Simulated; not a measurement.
ZrP$_{4}$Si$_{2}$:
```
CELL_PARAMETERS angstrom
      3.61201     0.00000     0.00000
     -1.80601     3.12809     0.00000
      0.00000     0.00000    45.00000
ATOMIC_POSITIONS crystal
  P  0.33333 0.66667 0.39429
  Si 0.66667 0.33333 0.41571
  P  0.66667 0.33333 0.46508
  Zr 0.00000 0.00000 0.50000
  P  0.33333 0.66667 0.53492
  Si 0.33333 0.66667 0.58429
  P  0.66667 0.33333 0.60571
```
Free-standing layer in the xy plane with vacuum along z and no interaction between images.

Relaxed with PBE.

Task: All from the unnamed program at the PBE level (PAW), unless another level is named. Give the dynamical stability at Γ.

Result: no clearly imaginary mode.

Task: What about the highest zone-centre frequency?

Result: 540 cm⁻¹.

Space group P-3m1 (MA2Z4 (octahedral core, outer Z over the far inner Z)-type). The layer was typed in or built on a layer type; whether it exists free-standing was not checked. The PBE relaxation kept the symmetry of its start. The run is not spin-polarised. As this level gives no gap, phonon frequencies hold no LO–TO term and depend on the k-mesh and smearing (Fermi–Dirac, 0.1 eV here).

Potentials: the later of the program's two PAW sets.
